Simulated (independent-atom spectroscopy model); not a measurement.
# X-ray reflectivity of HfO₂ / TiN / Ru / Si

Model calculation of the specular X-ray reflectivity by Parratt recursion with Névot-Croce roughness and Henke factors; no beam divergence or background; θ is the grazing angle of incidence, not 2θ. Photon energy 17479.3 eV; layers from the top.

```
layer  density (g/cm³)  thickness (nm)  roughness of its top (nm)
 HfO₂             8.57             1.8                        0.3
  TiN             4.81            7.91                       0.57
   Ru            11.56            4.24                       0.35
   Si             2.33       substrate                       0.69
```

```tsv
θ (°)	log₁₀ R
0.08	-0.03
0.11	-0.05
0.14	-0.09
0.17	-0.31
0.2	-1.10
0.23	-0.76
0.26	-0.80
0.29	-1.17
0.32	-2.03
0.35	-2.14
0.38	-1.79
0.41	-1.87
0.44	-2.26
0.47	-2.90
0.5	-3.01
0.53	-2.98
0.56	-3.31
0.59	-3.52
0.62	-3.08
0.65	-2.90
0.68	-3.00
0.71	-3.42
0.74	-4.65
0.77	-4.19
0.8	-3.63
0.83	-3.55
0.86	-3.72
0.89	-4.09
0.92	-4.63
0.95	-5.04
0.98	-4.84
1.01	-4.55
1.04	-4.38
1.07	-4.38
1.1	-4.56
1.13	-5.05
1.16	-6.14
1.19	-5.28
1.22	-4.86
1.25	-4.77
1.28	-4.87
1.31	-5.18
1.34	-5.73
1.37	-6.09
1.4	-5.62
1.43	-5.35
1.46	-5.29
1.49	-5.38
1.52	-5.64
1.55	-6.11
```

The reflectivity stays below one half from 0.17° on. Away from its ends the grid shows 8 minima deeper than 0.02 in log₁₀ R, and log₁₀ R is -6.1 at 1.55°.
